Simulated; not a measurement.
ZnCrF$_{6}$:
```cif
data_Cr3F18Zn3
_chemical_formula_sum 'Zn3 Cr3 F18'
_space_group_name_H-M_alt 'R-3 :H'
_space_group_IT_number 148
_space_group_name_Hall '-R 3'
_cell_length_a 4.98188
_cell_length_b 4.98188
_cell_length_c 13.32798
_cell_angle_alpha 90.000
_cell_angle_beta 90.000
_cell_angle_gamma 120.000
loop_
_atom_site_label
_atom_site_type_symbol
_atom_site_symmetry_multiplicity
_atom_site_Wyckoff_symbol
_atom_site_fract_x
_atom_site_fract_y
_atom_site_fract_z
_atom_site_occupancy
Zn1 Zn 3 a 0.00000 0.00000 0.00000 1
Cr1 Cr 3 b 0.00000 0.00000 0.50000 1
F1 F 18 f 0.02003 0.38503 0.24615 1
```
(The calculation used a cell of 8 atoms; values per cell refer to that cell.)
The run is spin-polarised, in the one order tried: ferromagnetic.

Relaxed at zero pressure with plane-wave PAW r²SCAN.

### Question
The volume is raised by 9 % and shape and atoms relax at that volume. What pressure results, and how do the axes share the change?

### Answer
-1.8 GPa; a 4.5 %, b 4.5 %, c -0.2 %; the energy rises by 7 meV/atom.

### Question
The gap sampled on the k-mesh is 0.67 eV before. And after?

### Answer
0.71 eV.

### Question
Give the new structure.

### Answer

Space group R-3, hexagonal axes (No. 148); a = b = 5.206 Å, c = 13.303 Å, α = β = 90.00°, γ = 120.00°

| atom | site | symmetry | x | y | z |
|---|---|---|---|---|---|
| Zn | 3a | -3. | 0.0000 | 0.0000 | 0.0000 |
| Cr | 3b | -3. | 0.0000 | 0.0000 | 0.5000 |
| F | 18f | 1 | 0.0192 | 0.4181 | 0.2462 |

The phase is kept; no other phase was compared at this pressure.

The first step of the workflow began from a Materials Project structure, measured or hypothetical; the Crystallography Open Database copy checked does not list it. With Zn and Cr taken as one species the cell comes close to the higher symmetry R-3c, without reaching it exactly; it may be an ordered model of a mixed-site phase. Its standing as an ambient phase is unchecked. Symmetry was held in the r²SCAN relaxation; whether a distortion lowers the energy is not shown. The final state is ferromagnetic, the only order run, not a proven ground state. The cell computed holds one magnetic atom, so no antiferromagnetic order was within reach. Other orbital occupations within this spin state were not tried. No Hubbard U is applied.

Potentials: the later of the program's two PAW sets.
